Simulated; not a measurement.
The relaxed structure here is a generated cell of Si2Mo: the first start was made by placing the elements on the sites of a structure type, and the end was not matched to a known phase here, so it may be hypothetical. Known forms of Si2Mo include space group No. 139.

One stationary structure of Si2Mo. All values below come from PBE (plane waves to 420 eV, PAW, scalar-relativistic).

```cif
data_Mo3Si6
_chemical_formula_sum 'Si6 Mo3'
_space_group_name_H-M_alt 'P 1'
_space_group_IT_number 1
_cell_length_a 6.92222
_cell_length_b 6.92222
_cell_length_c 3.20253
_cell_angle_alpha 90.000
_cell_angle_beta 90.000
_cell_angle_gamma 120.000
loop_
_space_group_symop_operation_xyz
  'x, y, z'
loop_
_atom_site_label
_atom_site_type_symbol
_atom_site_fract_x
_atom_site_fract_y
_atom_site_fract_z
_atom_site_occupancy
Si1 Si 0.27489 0.00000 0.00000 1
Si2 Si 0.00000 0.27489 0.00000 1
Si3 Si 0.72511 0.72511 0.00000 1
Si4 Si 0.62646 0.00000 0.50000 1
Si5 Si 0.00000 0.62646 0.50000 1
Si6 Si 0.37354 0.37354 0.50000 1
Mo1 Mo 0.00000 0.00000 0.50000 1
Mo2 Mo 0.33333 0.66667 0.00000 1
Mo3 Mo 0.66667 0.33333 0.00000 1
```

Problem. Determine the symmetry and give the standard cell with its independent sites.

Solution. Space group P-62m (No. 189); a = 6.9222 Å, b = 6.9222 Å, c = 3.2025 Å, α = 90.00°, β = 90.00°, γ = 120.00°

```json
[
 {"atom": "Si", "site": "3f", "symmetry": "m2m", "x": "0.0000", "y": "0.2749", "z": "0.0000"},
 {"atom": "Si", "site": "3g", "symmetry": "m2m", "x": "0.3735", "y": "0.3735", "z": "0.5000"},
 {"atom": "Mo", "site": "1b", "symmetry": "-62m", "x": "0.0000", "y": "0.0000", "z": "0.5000"},
 {"atom": "Mo", "site": "2c", "symmetry": "-6..", "x": "0.3333", "y": "0.6667", "z": "0.0000"}
]
```

Problem. Give the shortest distances between elements (the closest pairs, up to four, under 3.6 Å).

Solution. Mo–Si 2.49 Å; Si–Si 2.82 Å; Mo–Mo 3.20 Å.

```yaml
volume_per_atom: 14.77 Å³
band_gap: zero (metallic)
Density of states at the Fermi level: about 0.69 states/eV/atom (0.05 eV Fermi–Dirac broadening, 8×8×15 k-mesh)
```

The calculation was run without spin polarisation, so magnetism was not tested.

The run could not lose the symmetry of its start: the end is stationary, and may be a saddle point rather than a minimum.
